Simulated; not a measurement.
Input:

Input:
```yaml
crystal:
  lattice:
    - [0.0, 2.9240909718, 2.9240909718]
    - [2.9240909718, 0.0, 2.9240909718]
    - [2.9240909718, 2.9240909718, 0.0]
  atoms:
    - { symbol: Nb, position: [0.0, 0.0, 0.0] }
    - { symbol: Nb, position: [0.25, 0.25, 0.25] }
kpoints:
  mp_grid: { grid: [12, 12, 12] }
  band_path:
    path:
      - [[0.0, 0.0, 0.0], [0.5, 0.0, 0.5], [0.625, 0.25, 0.625]]  # Γ-X-U
      - [[0.375, 0.375, 0.75], [0.0, 0.0, 0.0], [0.5, 0.5, 0.5], [0.5, 0.25, 0.75], [0.5, 0.0, 0.5]]  # K-Γ-L-W-X
    npoints: 18
hamiltonian:
  xc: r2scan
  pseudopotentials: { kind: paw }
scf:
  n_extra_bands: 8
  convergence: { dr2_threshold: 0.0000000001 }
  occupations: { method: gaussian, width: 0.1 }
checkpoint: { write: metal.run }
output:
  forces: true
  stress: true
  eigenvalues: true
  cutoff_correction: 700 eV
  dos:
    e_range: [-15.0, 12.0]
    de: 0.05
    nscf_kmesh: { grid: [18, 18, 18] }
    projected: { site_lists: { cell: [Nb] } }
```

Output (shortened):

```
Pseudopotential: Nb, paw, valence charge 13
Functional definition: r2SCAN
Crystal: 2 atoms, lattice volume = 50.004 Å³
Basis set: ecut = 500 eV, 1243 PW (Γ), exchange–correlation on 128×128×128 points (64 copies of the dense FFT grid, shifted against one another)
Bands: 21, of which v1, the nominal top of the filled ones, is band 13 counted from 1 (12 counted from 0)
Symmetry: 48 space group operations
Space group: Fd-3m (ITA 227), of the structure as read, at distance tolerance 3.7e-5 Å
k-points: 72 of 1728
SCF iter   1: F=—  HF=-9121.918609 eV  |F-HF|=—  |Δ(HF+E_count)|=         —  Δρ=9.95e-3  dr2=1.88e-2  dr2_τ=1.70e-2  ethr=1.77e-3  ⟨swp⟩=5.4  Hψ=7475  notcnv=0  defer=26
preconditioner: auto → Kerker (q_TF=auto, 2.447 Å⁻¹)
SCF iter   2: F=—  HF=-9121.922014 eV  |F-HF|=—  |Δ(HF+E_count)|=   3.40e-3  Δρ=5.38e-3  dr2=5.57e-3  dr2_τ=4.04e-4  ethr=7.23e-5  ⟨swp⟩=1.5  Hψ=2224  notcnv=0  defer=26
SCF iter   3: F=—  HF=-9121.923442 eV  |F-HF|=—  |Δ(HF+E_count)|=   1.43e-3  Δρ=7.27e-4  dr2=2.90e-4  dr2_τ=3.05e-5  ethr=2.14e-5  ⟨swp⟩=2.1  Hψ=1802  notcnv=0  defer=26
SCF iter   4: F=—  HF=-9121.923812 eV  |F-HF|=—  |Δ(HF+E_count)|=   3.71e-4  Δρ=2.75e-4  dr2=6.65e-5  dr2_τ=8.74e-7  ethr=1.11e-6  ⟨swp⟩=2.0  Hψ=1730  notcnv=0  defer=26
SCF iter   5: F=—  HF=-9121.923879 eV  |F-HF|=—  |Δ(HF+E_count)|=   6.66e-5  Δρ=5.65e-5  dr2=1.17e-6  dr2_τ=1.26e-7  ethr=2.56e-7  ⟨swp⟩=2.2  Hψ=1861  notcnv=0  defer=26
SCF iter   6: F=—  HF=-9121.923881 eV  |F-HF|=—  |Δ(HF+E_count)|=   1.49e-6  Δρ=1.62e-5  dr2=1.34e-7  dr2_τ=3.69e-9  ethr=4.50e-9  ⟨swp⟩=2.4  Hψ=2163  notcnv=0  defer=26
SCF iter   7: F=—  HF=-9121.923881 eV  |F-HF|=—  |Δ(HF+E_count)|=   2.79e-7  Δρ=3.07e-6  dr2=3.00e-9  dr2_τ=1.18e-10  ethr=5.14e-10  ⟨swp⟩=2.5  Hψ=2032  notcnv=0  defer=26
SCF iter   8: F=—  HF=-9121.923881 eV  |F-HF|=—  |Δ(HF+E_count)|=   1.41e-8  Δρ=6.53e-7  dr2=1.42e-10  dr2_τ=3.65e-12  ethr=1.15e-11  ⟨swp⟩=3.0  Hψ=2483  notcnv=0  defer=26
SCF iter   9: F=-9121.923881 eV  HF=-9121.923881 eV  |F-HF|=3.64e-12  |Δ(HF+E_count)|=  9.42e-10  Δρ=1.18e-7  dr2=4.83e-12  dr2_τ=7.27e-13  ethr=1.00e-12  ⟨swp⟩=9.5  Hψ=5861  notcnv=0
SCF 1 converged in 9 iterations: F = -9121.923881 eV  dr2 = 4.83e-12
NSCF: frozen V_eff on 110 k-points
NSCF: frozen V_eff on 195 k-points
SCF converged after 9 iterations
Free energy (F): -9121.923881 eV
Harris-Foulkes:  -9121.923881 eV  (|F-HF|=3.64e-12)
Internal energy: -9121.911837 eV  (E = F + TS)
E sigma→0 (E₀):  -9121.917859 eV
Entropy (-TS):   -0.012043 eV (-6.022 meV/atom)
Estimated correction to a cutoff of 700 eV: -0.004132 eV
Fermi energy:    11.827350 eV
--- Per-component energies (eV) ---
  E_band       = -307.622420
  E_kinetic    = 790.814596
  E_local      = -2113.168687  (includes V_loc(G=0)·N_el)
  E_nonlocal   = 248.894569
  E_hartree    = 712.953569
  E_xc         = -335.971207
  E_vxc        = -469.517668  (∫ρ·V_xc dr)
  E_paw        = -6183.500382  (= ΣΔE_a)
  E_vpaw       = -220.834985  (= ΣTr[D̂ρ^β])
  E_aug_tail   = 0.000008  (compensation charges beyond the density's cutoff)
  E_vtau       = 30.282528  (kinetic-family band-sum trace: ∫τ·v_τ [+ j·A + Jᵃ·Aᵃ] dr)
  E_ewald      = -2241.549442
  E_core_change = -0.384861  (= ΣΔE_core)
  E_smearing   = -0.012043  (= −TS)
  E_closure    =  0.000000  (closes the sum)
  Σ components = -9121.923881   (vs F -9121.923881, Δ=0.00e0)
  [band-id]    e_kinetic+e_local+e_nonlocal+2·e_hartree+e_vxc+e_vpaw+e_augmentation_tail+e_vtau = -307.622501   (vs E_band -307.622420, Δ=-8.09e-5)
--- Forces (eV/Å), atoms counted from 1 ---
  atom   1  Nb     0.00000000     0.00000000     0.00000000
  atom   2  Nb     0.00000000     0.00000000     0.00000000
  max |Σ_I F_I| component: 7.40e-17 eV/Å
--- Stress (GPa, compression-positive) ---
       -0.000752       0.000000       0.000000
        0.000000      -0.000752       0.000000
        0.000000       0.000000      -0.000752
  P = ⅓ Tr σ = -0.0008 GPa (-0.008 kbar)
--- Band table (eV; the first three rows and the last of 72) ---
  k-point 0: bands = ["-44.4780", "-43.6485", "-20.2241", "-20.2241", "-20.2241", "-18.9385", "-18.9385", "-18.9385", "7.1724", "10.2536", "10.2536", "11.1996", "11.1996", "11.1996", "13.8842", "13.8842", "13.8842", "17.5234", "17.5234", "23.2101", "23.7921"]
  k-point 1: bands = ["-44.4678", "-43.6595", "-20.2357", "-20.2357", "-20.2238", "-18.9386", "-18.9258", "-18.9258", "7.2998", "10.1766", "10.1766", "11.1905", "11.3357", "11.3357", "13.6776", "13.8570", "13.8570", "17.4993", "17.4993", "22.5842", "23.8609"]
  k-point 2: bands = ["-44.4387", "-43.6912", "-20.2661", "-20.2661", "-20.2234", "-18.9381", "-18.8920", "-18.8920", "7.6647", "10.0638", "10.0638", "11.1800", "11.5705", "11.5705", "13.1490", "13.8377", "13.8377", "17.4202", "17.4202", "22.0677", "23.3843"]
  k-point 71: bands = ["-44.0722", "-44.0722", "-20.5399", "-20.5399", "-19.5753", "-19.5753", "-18.5988", "-18.5988", "9.1370", "9.1370", "11.4188", "11.4188", "12.5491", "12.5491", "12.6207", "12.6207", "17.0757", "17.0757", "17.1052", "17.1052", "17.3922"]
```

Cost: about 30 core-seconds (a rough figure) on shared cores.

The start of the workflow was typed in or built on a structure type; neither database checked (COD, Materials Project) lists it. It is not the phase usual at ambient conditions (space group No. 229). The cell was relaxed with r²SCAN under the symmetry of its start; its stability against distortions is not shown here. No spin polarisation was allowed. Scalar-relativistic: spin–orbit coupling is off unless named, which matters more the heavier the elements.

Potentials: the later of the program's two PAW sets.

The program is a plane-wave DFT code.
